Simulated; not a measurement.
Cd5Se and its competing phases

All numbers below come from DFT PBE, scalar-relativistic, plane waves, PAW. Settings: cutoff 420 eV, Γ-centred meshes spaced at most about 0.3 Å⁻¹, and about 0.25 Å⁻¹ or finer for metals (2π included), Gaussian smearing. No spin polarisation.

Formation energies are uncorrected and refer to the elements' standard structures at the same level.

These are static total energies at zero pressure. The reference form of Se is held partly by dispersion forces, which this level lacks.

The competitors are the elements and 2 reference phases of this chemical system (from databases or known types: CdSe, CdSe2), relaxed at the same level; other known phases may be missing.

The candidate was reached from: random cell.

Space group R-3m:H (No. 166). a = 6.562 Å, b = 6.562 Å, c = 12.357 Å, α = 90.00°, β = 90.00°, γ = 120.00°
```
atom  site  symmetry       x       y       z
  Cd    9d      .2/m  0.1667  0.3333  0.8333
  Cd    6c        3m  0.3333  0.6667  0.0445
  Se    3a       -3m  0.0000  0.0000  0.0000
```

The lowest competing mixture at this composition:

| phase | space group | source | share of atoms | ΔE_f (eV/atom) |
| --- | --- | --- | --- | --- |
| Cd | - | element | 0.6667 | -0.0060 |
| CdSe | F-43m (No. 216) | Materials Project | 0.3333 | -0.633 |

The lowest database cell of Cd (-0.0060) lies slightly below the reference, hence the non-zero entry.

**Question.** What are the hull's energy here, the candidate's formation energy and its margin?

**Answer.** The hull lies at -0.215 eV/atom, the weighted sum of the last column. The candidate has 0.069 eV/atom, which is 0.28 eV/atom above it. The candidate matches no cell in the subsets of the Crystallography Open Database and the Materials Project at hand. The margin is far too high for a likely synthesis.
